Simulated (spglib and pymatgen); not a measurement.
RbAu in Pm-3m

```cif
data_AuRb
_chemical_formula_sum 'Rb1 Au1'
_space_group_name_H-M_alt 'Pm-3m'
_space_group_IT_number 221
_space_group_name_Hall '-P 4 2 3'
_cell_length_a 4.10459
_cell_length_b 4.10459
_cell_length_c 4.10459
_cell_angle_alpha 90.000
_cell_angle_beta 90.000
_cell_angle_gamma 90.000
loop_
_atom_site_label
_atom_site_type_symbol
_atom_site_symmetry_multiplicity
_atom_site_Wyckoff_symbol
_atom_site_fract_x
_atom_site_fract_y
_atom_site_fract_z
_atom_site_occupancy
Rb1 Rb 1 b 0.50000 0.50000 0.50000 1
Au1 Au 1 a 0.00000 0.00000 0.00000 1
```

### Question
Describe the stacking of atomic layers parallel to (110) and the surface mesh of an ideal cut.

### Answer
Surface mesh 4.105 Å × 5.805 Å, angle 90.0°, area 23.83 Å². The stacking repeats (up to a lateral shift) every 2.902 Å. Layers (atoms within 0.1 Å grouped), per mesh:

| layer | height (Å) | atoms | gap to next (Å) |
|---|---|---|---|
| 1 | 0.00 | Rb Au | 2.90 |

The structure is the DFT-relaxed one (GGA, GGA+U or r2SCAN) of Materials Project entry mp-30373. Worked out with spglib and pymatgen to 0.01 Å.
